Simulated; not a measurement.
Computed with an electronic-structure code, DFT PBE, scalar-relativistic, plane waves, PAW. All cells share a 420 eV cutoff and Γ-centred k meshes spaced at most about 0.3 Å⁻¹ (about 0.25 or finer for metals, 2π included). No spin polarisation.

All energies are static (0 K, no zero-point motion).

Compare these two cells of La₂SiO, each relaxed at this level.

A.

```cif
data_structure
_symmetry_space_group_name_H-M 'Amm2'
_symmetry_Int_Tables_number 38
_cell_length_a 3.5531
_cell_length_b 3.4694
_cell_length_c 15.0931
_cell_angle_alpha 90.000
_cell_angle_beta 90.000
_cell_angle_gamma 90.000
_cell_volume 186.06
loop_
_atom_site_label
_atom_site_type_symbol
_atom_site_symmetry_multiplicity
_atom_site_Wyckoff_symbol
_atom_site_fract_x
_atom_site_fract_y
_atom_site_fract_z
_atom_site_occupancy
La1 La 2 a 0.00000 0.00000 0.31248 1
La2 La 2 b 0.50000 0.50000 0.10186 1
Si1 Si 2 b 0.50000 0.50000 0.43499 1
O1 O 2 a 0.00000 0.00000 0.15068 1
```

B.

```cif
data_structure
_symmetry_space_group_name_H-M 'P4/mmm'
_symmetry_Int_Tables_number 123
_cell_length_a 3.2645
_cell_length_b 3.2645
_cell_length_c 7.4397
_cell_angle_alpha 90.000
_cell_angle_beta 90.000
_cell_angle_gamma 90.000
_cell_volume 79.28
loop_
_atom_site_label
_atom_site_type_symbol
_atom_site_symmetry_multiplicity
_atom_site_Wyckoff_symbol
_atom_site_fract_x
_atom_site_fract_y
_atom_site_fract_z
_atom_site_occupancy
La1 La 2 h 0.50000 0.50000 0.21912 1
Si1 Si 1 b 0.00000 0.00000 0.50000 1
O1 O 1 a 0.00000 0.00000 0.00000 1
```

Question: Which is lower in energy, and by how much?

Answer: A is lower, by 116 meV/atom. A has space group Amm2 (No. 38), 23.3 Å³/atom and no gap on its mesh; B has space group P4/mmm (No. 123), 19.8 Å³/atom and no gap. Counting La or Si atoms around O (for each partner element, those within 1.25 times its shortest distance or 1.15 times the sum of covalent radii, where it is the nearest in units of that sum or under 1.3), A has O 5 and B has O 8. The lower one is the more open, so pressure narrows the difference. In A, La on its first site has 1 O at 2.44 Å and 4 Si at 3.10 Å; around Si lie 6 La at 3.06–3.10 Å, 4 Si at 3.47–3.55 Å and 2 O at 3.71 Å; around O lie 1 La at 2.44 Å, 4 La at 2.59 Å, 4 O at 3.47–3.55 Å and 2 Si at 3.71 Å; 1 more site not described. In B, La has 4 O at 2.83 Å, 4 Si at 3.11 Å and 5 La at 3.26 Å; Si has 8 La at 3.11 Å, 4 Si at 3.26 Å and 2 O at 3.72 Å; O has 8 La at 2.83 Å, 4 O at 3.26 Å and 2 Si at 3.72 Å. Both come from invented guesses.

Cells relaxed within their symmetry can be saddle points.
